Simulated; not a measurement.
YHg₂: stiffness from a series of strains

```xyz
3
Lattice="4.7710 0.0000 0.0000 -2.3855 4.1318 0.0000 0.0000 0.0000 3.5360" Properties=species:S:1:pos:R:3 pbc="T T T"
Y     0.0000    0.0000    0.0000
Hg    0.0000    2.7545    1.7680
Hg    2.3855    1.3773    1.7680
```

Atoms are numbered in the order listed.

The cell is COD entry 1522355, as deposited and not checked against the literature; nothing was relaxed.

Spin polarisation is left out, and whether a magnetic state lies lower isn't shown here.

Spin–orbit coupling is left out, though it moves levels of the heavy atoms by tenths of an eV or more.

Method: DFT, PBEsol, all-electron LAPW, scalar-relativistic.

Numerical set-up: a Γ-centred 10×10×12 k mesh, Fermi–Dirac smearing of 0.03 eV, basis error target 1 meV/atom, no spin polarisation.

The strain is applied along the Cartesian axes of the cell as listed (the other components stay zero). Fractional coordinates are held (clamped ions).

σ is the change of stress from the unstrained cell, whose pressure is 0.40 GPa (positive in compression); in σ tension is positive, so slopes are stress–strain coefficients at that pressure. In a metal the k mesh adds noise.

Only quantities that a quadratic follows smoothly over the whole series are listed; rougher ones are left out.

```tsv
εzz	σzz (GPa)	σxx (GPa)
-0.0200	-1.70	-1.00
0.0000	0.00	0.00
0.0100	0.82	0.44
0.0200	1.54	0.89
```

Question: Fit the series and read off the stiffness at zero strain.

Answer: Least-squares fits y = p0 + p1 x + p2 x² to the rows give σzz (GPa): p1 = 81.2, p2 = -230; σxx (GPa): p1 = 47.1, p2 = -120. So C33 = 81 GPa and C13 = 47 GPa, for these axes.

Question: One run, at εzz = -0.0100, is withheld. Predict its row.

Answer: The fits give -0.82, -0.49; the run gave -0.87, -0.47.

Time and hardware: 5 timed runs behind this (inputs of 3 atoms) took 2.4 to 3.5 min of wall time each (median 2.5 min), on one thread of Arm Neoverse V1. Launch command: `dft run input.yaml --threads 1 --pin off --max-ram 4096MiB --backend cpu --events-out ev --progress --plain --runs-dir out`. The hosts were shared, and the program was a development build.
